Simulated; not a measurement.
Relaxed-ion elastic tensor of MoIr (L1₀ or tetragonal B2, space group No. 123) in GPa (Voigt order), DFT-PBEsol with PAW potentials; density 16.47 g/cm³, 14.53 Å³ per atom.

|  | 1 | 2 | 3 | 4 | 5 | 6 |
|---|---|---|---|---|---|---|
| 1 | 677 | 99.6 | 237 | 0.0 | 0.0 | 0.0 |
| 2 | 99.6 | 677 | 237 | 0.0 | 0.0 | 0.0 |
| 3 | 237 | 237 | 563 | 0.0 | 0.0 | 0.0 |
| 4 | 0.0 | 0.0 | 0.0 | 243 | 0.0 | 0.0 |
| 5 | 0.0 | 0.0 | 0.0 | 0.0 | 243 | 0.0 |
| 6 | 0.0 | 0.0 | 0.0 | 0.0 | 0.0 | 102 |

Q: Is the crystal mechanically stable?

A: Yes: the smallest eigenvalue of C is 102 GPa.

Q: Work out the Voigt, Reuss and Hill averages.

A: K_V = 340, K_R = 340, K_H = 340; G_V = 207, G_R = 180, G_H = 193 GPa.

Q: Give Young's modulus, Poisson's ratio, Pugh's ratio and the universal anisotropy index.

A: E = 9KG/(3K + G) = 488 GPa; ν = 0.26; K/G = 1.76 (near the Pugh limit of 1.75, no verdict); A_U = 5G_V/G_R + K_V/K_R − 6 = 0.75.

Q: Estimate the sound speeds and the Debye temperature.

A: v_l = √((K + 4G/3)/ρ) = 6030 m/s, v_t = √(G/ρ) = 3430 m/s, mean 3810 m/s; Θ = (h/k)(3n/4πV)^(1/3) v_m = 465 K.

Q: Solve the Christoffel equation for the three sound speeds along x, y, z.

A: Eigenvalues of C_ijkl n_j n_l equal ρv². In km/s, slowest first: x 2.49, 3.84, 6.41; y 2.49, 3.84, 6.41; z 3.84, 3.84, 5.85.

Q: How much does each axis shrink under pressure?

A: Linear compressibilities β_i = Σ_j S_ij (j = 1 to 3): x 1.0, y 1.0, z 0.93 per TPa.

Space group P4/mmm (L1₀ or tetragonal B2). The start of the workflow was typed in or built on a structure type; neither database checked (COD, Materials Project) lists it. COD files the formula under space group No. 51. Its standing as an ambient phase is unchecked. Symmetry was held in the PBEsol relaxation; its stability against distortions is not shown here. The run is not spin-polarised. As this level gives no gap, shear constants depend on the k-mesh and smearing (Fermi–Dirac, 0.1 eV here). Spin–orbit coupling is left out wherever it is not named.

Potentials: the earlier of the program's two PAW sets. The files were generated under PBE; for other functionals the program regenerates the frozen cores, and for LDA and PBEsol the local potential too.
